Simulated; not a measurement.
AlRh:
```cif
data_AlRh
_chemical_formula_sum 'Al1 Rh1'
_space_group_name_H-M_alt 'Pm-3m'
_space_group_IT_number 221
_space_group_name_Hall '-P 4 2 3'
_cell_length_a 2.97153
_cell_length_b 2.97153
_cell_length_c 2.97153
_cell_angle_alpha 90.000
_cell_angle_beta 90.000
_cell_angle_gamma 90.000
loop_
_atom_site_label
_atom_site_type_symbol
_atom_site_symmetry_multiplicity
_atom_site_Wyckoff_symbol
_atom_site_fract_x
_atom_site_fract_y
_atom_site_fract_z
_atom_site_occupancy
Al1 Al 1 b 0.50000 0.50000 0.50000 1
Rh1 Rh 1 a 0.00000 0.00000 0.00000 1
```

Relaxed with PBEsol.

### Question
Decompose the optical modes at the zone centre into irreducible representations, and say which are infrared and Raman allowed.

### Answer
Point group m-3m: Γ_opt = T1u. Infrared: T1u. Raman: none.

### Question
Assign frequencies (DFPT, the unnamed program at the PBEsol level (PAW)).

### Answer
T1u 289 cm⁻¹.

A made-up cell: these elements were put on the sites of a structure type; the Crystallography Open Database copy checked does not list it. Whether it is the stable phase at ambient conditions was not checked. The cell was relaxed with PBEsol under the symmetry of its start; whether a distortion lowers the energy is not shown. The run is not spin-polarised. As this level gives no gap, phonon frequencies hold no LO–TO term and depend on the k-mesh and smearing (Fermi–Dirac, 0.1 eV here).

Potentials: the earlier of the program's two PAW sets. The files were generated under PBE; for other functionals the program regenerates the frozen cores, and for LDA and PBEsol the local potential too.
